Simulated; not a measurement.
Given:

Sr(AlTe₂)₂ (space group I422)

```xyz
7
Lattice="-4.2007 4.2007 3.3581 4.2007 -4.2007 3.3581 4.2007 4.2007 -3.3581" Properties=species:S:1:pos:R:3 pbc="T T T"
Sr     0.0000     0.0000     0.0000
Al     4.2007     0.0000     0.0000
Al     0.0000     4.2007     0.0000
Te     5.6349    -1.4342     1.6790
Te     1.4342     5.6349     1.6790
Te     2.7665     1.4342     1.6790
Te    -1.4342     2.7665     1.6790
```

This relaxed cell (volume V₀) is scaled evenly in all directions, its shape held. The atoms relax within the cell's symmetry.

Method: r2SCAN (plane waves to 500 eV, PAW, scalar-relativistic). k mesh 6×6×6 (Γ-centred), Fermi-Dirac smearing 0.05 eV. Energies are smeared free energies. Compression counts positive. With the shape held, the modulus is that of even scaling; a crystal free to change shape is softer. Spin-orbit coupling is left out, though Te is heavy. Sr(AlTe2)2 was relaxed with its symmetry unable to fall. This structure of Sr(AlTe2)2 comes from the Materials Project and wasn't matched to a measured cell, so whether it has been observed is unchecked. ΔE is measured from the relaxed starting cell.

The scan covers V/V₀ from 0.840 to 1.160 in 9 points.

### Question
What is the fitted pressure derivative B₀′?

### Answer
4.8.

### Question
What bulk modulus at fixed cell shape B₀ follows from a third-order Birch-Murnaghan fit?

### Answer
27.3 GPa.

(Under strain, the slope of the energy per volume gives the stress and its curvature an elastic modulus.)
